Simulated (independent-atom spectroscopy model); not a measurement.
# La₃Ga₅SiO₁₄: photoelectron survey

Material: La₃Ga₅SiO₁₄, density 5.55 g/cm³ (from a DFT-relaxed cell). Simulated without chemical shifts from Dirac-Slater cross sections, dipole angular factors and TPP-2M paths; analyser transmission is flat. The TPP-2M gap parameter is set to 0, which shortens the paths if the solid is an insulator. At this photon energy non-dipole terms are ignored and TPP-2M is extrapolated. Listed are full shells bound by more than 14 eV, with kinetic energy above 150 eV and area above 1 % of the strongest (a doublet is listed only if both partners pass the cuts on binding and kinetic energy, and then whole if its stronger partner passes 1 %); Auger lines and the 2s levels of N, O and F are left out, and shallow levels are bands in real solids.

Input settings:

```yaml
task: "xps"
elements: ["La", "Ga", "Si", "O"]
counts: [3, 5, 1, 14]
density: 5.55   # g/cm^3
photon_energy: 9251.7   # eV
source_analyser_angle: 54.7   # deg
valence_electrons: 130
tpp_gap_parameter: 0.0   # eV
```

Conditions: photon energy 9251.7 eV, 54.7° between source and analyser.

Peaks as binding energy (eV) (assignment, relative intensity): 16.8 (La 5p3/2, 1.1), 19.3 (La 5p1/2, 0.65), 100.0 (Ga 3p3/2, 2.7), 102.5 (La 4d5/2, 2.0), 103.5 (Ga 3p1/2, 1.5), 105.3 (La 4d3/2, 1.5), 159.5 (Ga 3s, 5.4), 196.0 (La 4p3/2, 6.9), 205.8 (La 4p1/2, 4.1), 274.7 (La 4s, 5.3), 532.0 (O 1s, 8.1), 836.0 (La 3d5/2, 9.9), 853.0 (La 3d3/2, 7.3), 1116.4 (Ga 2p3/2, 18.7), 1128.0 (La 3p3/2, 30.2), 1143.2 (Ga 2p1/2, 10.3), 1209.0 (La 3p1/2, 17.5), 1299.0 (Ga 2s, 32.5), 1362.0 (La 3s, 20.0), 1839.0 (Si 1s, 5.1), 5483.0 (La 2p3/2, 100.0), 5891.0 (La 2p1/2, 54.2), 6266.0 (La 2s, 40.5).
